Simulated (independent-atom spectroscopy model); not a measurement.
Calculated: angle-resolved photoelectron peak ratio of a uniform film on a substrate, with effective attenuation lengths from TPP-2M inelastic mean free paths (nominal band gaps) corrected for elastic scattering by the single-scattering albedo, Dirac-Hartree-Slater cross sections, magic-angle geometry in the dipole approximation. Angles are from the surface normal. Film Nb₂O₅ (4.07 g/cm³) on GaN (6.15 g/cm³), photon energy 1253.6 eV, peaks O 1s (film) and Ga 3p3/2 (substrate).

Attenuation lengths: 1.38 nm for the film peak in the film, 2.04 nm for the substrate peak in the film and 1.76 nm in the substrate.

Question: The model is R = R∞·[1 − exp(−d/(L_f cos θ))]/exp(−d/(L_s cos θ)), with L_f and L_s the lengths of the film and substrate peaks in the film, and R∞ = 1.211 the ratio of the two bulk signals. How thick is the film?

```csv
emission angle (°),film/substrate ratio
0,0.844
10,0.859
20,0.906
30,0.996
40,1.15
45,1.27
50,1.43
55,1.65
```

Answer: d = 0.85 nm. At normal emission 1 − exp(−d/L_f) = 0.459 and exp(−d/L_s) = 0.659, which gives R ≈ 0.844.
